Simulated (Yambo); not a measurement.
Yambo run on GaAlN2 (space group P-4m2, No. 115). The wavefunctions come from this Quantum ESPRESSO step (PBE, PseudoDojo stringent norm-conserving files, scalar-relativistic):

```
&CONTROL
  calculation = 'nscf'
  pseudo_dir = './pseudo'
  outdir = './out'
/
&SYSTEM
  ibrav = 0
  nat = 4
  ntyp = 3
  ecutwfc = 114.0
  ecutrho = 456.0
  occupations = 'fixed'
  force_symmorphic = .true.
  nbnd = 198
/
&ELECTRONS
  conv_thr = 4e-09
  diago_full_acc = .true.
  diago_thr_init = 1e-08
/
ATOMIC_SPECIES
N 14.0070 N.upf
Al 26.9815 Al.upf
Ga 69.7230 Ga.upf
CELL_PARAMETERS angstrom
  3.142973914000   0.000000000000   0.000000000000
  0.000000000000   3.142973914000   0.000000000000
  0.000000000000   0.000000000000   4.423892966000
ATOMIC_POSITIONS crystal
N   0.500000000000   0.000000000000   0.739552870700
N   0.000000000000   0.500000000000   0.260447129300
Al   0.500000000000   0.500000000000   0.500000000000
Ga   0.000000000000   0.000000000000   0.000000000000
K_POINTS automatic
4 4 4 0 0 0
```

Yambo input:

```
rim_cut
gw0
dyson
el_el_corr
HF_and_locXC
ppa
em1d
RandQpts= 1000000
RandGvec= 1 Ry
EXXRLvcs= 114 Ry
VXCRLvcs= 456 Ry
Chimod= "HARTREE"
% BndsRnXp
 5 | 197 |
%
NGsBlkXp= 15 Ry
% LongDrXp
 1.0 | 1.0 | 1.0 |
%
PPAPntXp= 27.2114 eV
% GbndRnge
 1 | 197 |
%
GTermKind= "BG"
DysSolver= "n"
ExtendOut
% QPkrange
 1 | 1 | 17 | 18 |
 9 | 9 | 17 | 18 |
 16 | 16 | 17 | 18 |
 18 | 18 | 17 | 18 |
%
```

k points by index: 1 = Γ, 9 = R, 16 = M, 18 = A.

Table of the .qp output:

```
#    K-point    Band    Eo [eV]    E [eV]    E-Eo [eV]    Vxc [eV]    Vnlxc [eV]    Sc|Eo [eV]    Sc|E [eV]    dSc/dw|Eo [eV]    Re(Z)    Im(Z)
#
    1    17    0.000000    -0.752275    -0.752275    -18.10249    -21.81053    2.756850    2.955765    -7.194327    0.790896    -0.001157
    1    18    2.854680    3.313197    0.458517    -13.59298    -9.290387    -3.741243    -3.844072    -6.101594    0.816839    -0.001009
    9    17    -0.559291    -1.347234    -0.787944    -17.70934    -21.44386    2.738356    2.946576    -7.189935    0.790997    -0.001177
    9    18    5.240126    5.881173    0.641048    -13.85738    -8.769070    -4.311003    -4.447258    -5.783008    0.824726    -0.982386E-3
    16    17    -2.244265    -3.262085    -1.017819    -15.80400    -20.19745    3.100775    3.375630    -7.347378    0.787393    -0.001293
    16    18    3.349557    3.615561    0.266004    -10.60571    -6.458383    -3.829854    -3.881324    -5.263692    0.837915    -0.953969E-3
    18    17    -3.197717    -4.309232    -1.111515    -14.21108    -18.65097    3.032186    3.328366    -7.250135    0.789614    -0.001271
    18    18    6.203617    6.809310    0.605693    -12.97940    -8.013095    -4.224478    -4.360609    -6.114851    0.816514    -0.001097
```
(The two width columns are left out.) Convergence of these settings isn't established.

Spin-orbit coupling is not included.

Geometry relaxed with PBEsol.

The structure is a Materials Project entry; no match was found in the copy of COD used, and its stability was not checked.
